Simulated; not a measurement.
A run. Input:

Input:
```yaml
crystal:
  lattice:
    - [0.0, 4.1232195912, 4.1232195912]
    - [4.1232195912, 0.0, 4.1232195912]
    - [4.1232195912, 4.1232195912, 0.0]
  atoms:
    - { symbol: Na, position: [0.0, 0.0, 0.0] }
    - { symbol: Ba, position: [0.75, 0.75, 0.75] }
    - { symbol: Ba, position: [0.25, 0.25, 0.25] }
    - { symbol: Re, position: [0.5, 0.5, 0.5] }
    - { symbol: O, position: [0.7274101505, 0.7274101505, 0.2725898495] }
    - { symbol: O, position: [0.2725898495, 0.2725898495, 0.7274101505] }
    - { symbol: O, position: [0.2725898495, 0.7274101505, 0.7274101505] }
    - { symbol: O, position: [0.7274101505, 0.2725898495, 0.2725898495] }
    - { symbol: O, position: [0.7274101505, 0.2725898495, 0.7274101505] }
    - { symbol: O, position: [0.2725898495, 0.7274101505, 0.2725898495] }
kpoints:
  mp_grid: { grid: [6, 6, 6] }
  band_path:
    path:
      - [[0.0, 0.0, 0.0], [0.5, 0.0, 0.5], [0.625, 0.25, 0.625]]  # Γ-X-U
      - [[0.375, 0.375, 0.75], [0.0, 0.0, 0.0], [0.5, 0.5, 0.5], [0.5, 0.25, 0.75], [0.5, 0.0, 0.5]]  # K-Γ-L-W-X
      - [VBM, CBM]
    npoints: 18
basis: { xc_grid: 2 }
hamiltonian:
  xc: pbesol
  pseudopotentials: { kind: paw }
scf:
  n_extra_bands: 20
  convergence: { dr2_threshold: 0.0000000001 }
  occupations: { method: fixed }
checkpoint: { write: static.run }
output:
  forces: true
  stress: true
  eigenvalues: true
  cutoff_correction: 700 eV
  dos:
    e_range: [-15.0, 12.0]
    de: 0.05
    nscf_kmesh: { grid: [9, 9, 9] }
    projected: { site_lists: { cell: [Ba, Na, O, Re] } }
```

Output (shortened):

```
Pseudopotential: Na, paw, valence charge 9
Pseudopotential: Ba, paw, valence charge 10
Pseudopotential: Re, paw, valence charge 15
Pseudopotential: O, paw, valence charge 6
Functional definition: PBEsol
Crystal: 10 atoms, lattice volume = 140.197 Å³
Basis set: ecut = 420 eV, 2733 PW (Γ), exchange–correlation on 80×80×80 points (8 copies of the dense FFT grid, shifted against one another)
Bands: 60, of which v1, the nominal top of the filled ones, is band 40 counted from 1 (39 counted from 0)
Symmetry: 48 space group operations
Space group: Fm-3m (ITA 225), of the structure as read, at distance tolerance 5.2e-5 Å
k-points: 16 of 216
SCF iter   1: F=—  HF=-27312.038833 eV  |F-HF|=—  |Δ(HF+E_count)|=         —  Δρ=1.48e-2  dr2=2.67e-1  ethr=1.77e-3  ⟨swp⟩=5.4  Hψ=3470  notcnv=0  defer=277
preconditioner: auto → Resta (q_TF=auto, 2.485 Å⁻¹)
SCF iter   2: F=—  HF=-27311.983861 eV  |F-HF|=—  |Δ(HF+E_count)|=   5.50e-2  Δρ=5.61e-3  dr2=6.08e-2  ethr=3.33e-4  ⟨swp⟩=2.3  Hψ=1617  notcnv=0  defer=276
SCF iter   3: F=—  HF=-27311.973366 eV  |F-HF|=—  |Δ(HF+E_count)|=   1.05e-2  Δρ=1.33e-3  dr2=2.41e-3  ethr=7.60e-5  ⟨swp⟩=3.0  Hψ=1357  notcnv=0  defer=282
SCF iter   4: F=—  HF=-27311.973155 eV  |F-HF|=—  |Δ(HF+E_count)|=   2.11e-4  Δρ=5.36e-4  dr2=2.48e-4  ethr=3.01e-6  ⟨swp⟩=2.0  Hψ=1114  notcnv=0  defer=281
SCF iter   5: F=—  HF=-27311.973233 eV  |F-HF|=—  |Δ(HF+E_count)|=   7.76e-5  Δρ=5.64e-5  dr2=3.96e-6  ethr=3.09e-7  ⟨swp⟩=2.8  Hψ=1338  notcnv=0  defer=274
SCF iter   6: F=—  HF=-27311.973306 eV  |F-HF|=—  |Δ(HF+E_count)|=   7.37e-5  Δρ=1.65e-5  dr2=2.71e-7  ethr=4.95e-9  ⟨swp⟩=2.0  Hψ=1492  notcnv=0  defer=244
SCF iter   7: F=—  HF=-27311.973307 eV  |F-HF|=—  |Δ(HF+E_count)|=   3.28e-7  Δρ=5.09e-6  dr2=1.99e-8  ethr=3.38e-10  ⟨swp⟩=2.1  Hψ=1366  notcnv=0  defer=244
SCF iter   8: F=—  HF=-27311.973307 eV  |F-HF|=—  |Δ(HF+E_count)|=   2.50e-9  Δρ=1.12e-6  dr2=1.45e-9  ethr=2.48e-11  ⟨swp⟩=2.1  Hψ=1368  notcnv=0  defer=244
SCF iter   9: F=-27311.973307 eV  HF=-27311.973307 eV  |F-HF|=3.64e-11  |Δ(HF+E_count)|=   2.12e-9  Δρ=1.99e-7  dr2=5.72e-11  ethr=1.00e-12  ⟨swp⟩=22.4  Hψ=8281  notcnv=0
SCF 1 converged in 9 iterations: F = -27311.973307 eV  dr2 = 5.72e-11
NSCF: frozen V_eff on 16 k-points
NSCF: frozen V_eff on 16 k-points
NSCF: frozen V_eff on 16 k-points
NSCF: frozen V_eff on 5 k-points
NSCF: frozen V_eff on 5 k-points
NSCF: frozen V_eff on 5 k-points
NSCF: frozen V_eff on 3 k-points
NSCF: frozen V_eff on 3 k-points
NSCF: frozen V_eff on 129 k-points
NSCF: frozen V_eff on 35 k-points
SCF converged after 9 iterations
Free energy (F): -27311.973307 eV
Harris-Foulkes:  -27311.973307 eV  (|F-HF|=3.64e-11)
Internal energy: -27311.973307 eV  (E = F + TS)
E sigma→0 (E₀):  -27311.973307 eV
Estimated correction to a cutoff of 700 eV: -0.045047 eV
Fermi energy:    8.768131 eV
--- Per-component energies (eV) ---
  E_band       = -438.121352
  E_kinetic    = 2049.134584
  E_local      = -5406.318540  (includes V_loc(G=0)·N_el)
  E_nonlocal   = 567.309145
  E_hartree    = 2004.957743
  E_xc         = -1214.066758
  E_vxc        = -1190.172993  (∫ρ·V_xc dr)
  E_paw        = -19975.586172  (= ΣΔE_a)
  E_vpaw       = -468.003513  (= ΣTr[D̂ρ^β])
  E_aug_tail   = 0.014419  (compensation charges beyond the density's cutoff)
  E_ewald      = -5338.220276
  E_core_change = 0.802549  (= ΣΔE_core)
  E_smearing   =  0.000000  (= −TS)
  E_closure    = 0.000000  (closes the sum)
  Σ components = -27311.973307   (vs F -27311.973307, Δ=0.00e0)
  [band-id]    e_kinetic+e_local+e_nonlocal+2·e_hartree+e_vxc+e_vpaw+e_augmentation_tail = -438.121413   (vs E_band -438.121352, Δ=-6.10e-5)
--- Forces (eV/Å), atoms counted from 1 ---
  atom   1  Na     0.00000000     0.00000000     0.00000000
  atom   2  Ba     0.00000000     0.00000000     0.00000000
  atom   3  Ba     0.00000000     0.00000000     0.00000000
  atom   4  Re     0.00000000     0.00000000     0.00000000
  atom   5  O      0.00000000     0.00000000     0.00040849
  atom   6  O      0.00000000     0.00000000    -0.00040849
  atom   7  O      0.00040849     0.00000000     0.00000000
  atom   8  O     -0.00040849     0.00000000     0.00000000
  atom   9  O      0.00000000     0.00040849     0.00000000
  atom  10  O      0.00000000    -0.00040849     0.00000000
  max |Σ_I F_I| component: 1.73e-17 eV/Å
--- Stress (GPa, compression-positive) ---
       -0.000474       0.000000       0.000000
        0.000000      -0.000474       0.000000
        0.000000       0.000000      -0.000474
  P = ⅓ Tr σ = -0.0005 GPa (-0.005 kbar)
--- Band table (eV; the first three rows and the last of 16) ---
  k-point 0: bands = ["-72.4119", "-39.1471", "-34.2691", "-34.2691", "-34.2691", "-16.3827", "-16.2131", "-11.3181", "-11.3181", "-11.3181", "-8.5369", "-7.8490", "-7.8490", "-7.0399", "-7.0399", "-7.0399", "-2.0665", "-2.0665", "-2.0665", "-1.4872", …
  k-point 1: bands = ["-72.4119", "-39.1471", "-34.2692", "-34.2691", "-34.2691", "-16.3687", "-16.2222", "-11.3202", "-11.3192", "-11.3192", "-8.5453", "-7.8511", "-7.8511", "-7.1158", "-7.0473", "-7.0473", "-1.9974", "-1.9974", "-1.8929", "-1.4916", …
  k-point 2: bands = ["-72.4119", "-39.1471", "-34.2692", "-34.2691", "-34.2691", "-16.3326", "-16.2485", "-11.3249", "-11.3215", "-11.3215", "-8.5574", "-7.8551", "-7.8551", "-7.2649", "-7.0620", "-7.0620", "-1.8345", "-1.8345", "-1.5224", "-1.5224", …
  k-point 15: bands = ["-72.4119", "-39.1471", "-34.2692", "-34.2692", "-34.2691", "-16.2972", "-16.2709", "-11.3250", "-11.3189", "-11.3165", "-8.6489", "-8.0277", "-7.8388", "-7.1881", "-7.1261", "-7.0451", "-1.5298", "-1.5153", "-1.4467", "-1.4029", …
```

Cost: around 110 core-seconds (rough) on shared cores.

The workflow started from a Materials Project entry (that database holds measured and hypothetical structures alike); the Crystallography Open Database files this formula in space group No. 225, but the cells were not matched. Its standing as an ambient phase is unchecked. The PBEsol relaxation kept the symmetry of its start; its stability against distortions is not shown here. The run is not spin-polarised. Spin–orbit coupling is left out wherever it is not named.

Potentials: the later of the program's two PAW sets.

The program is a plane-wave DFT code.
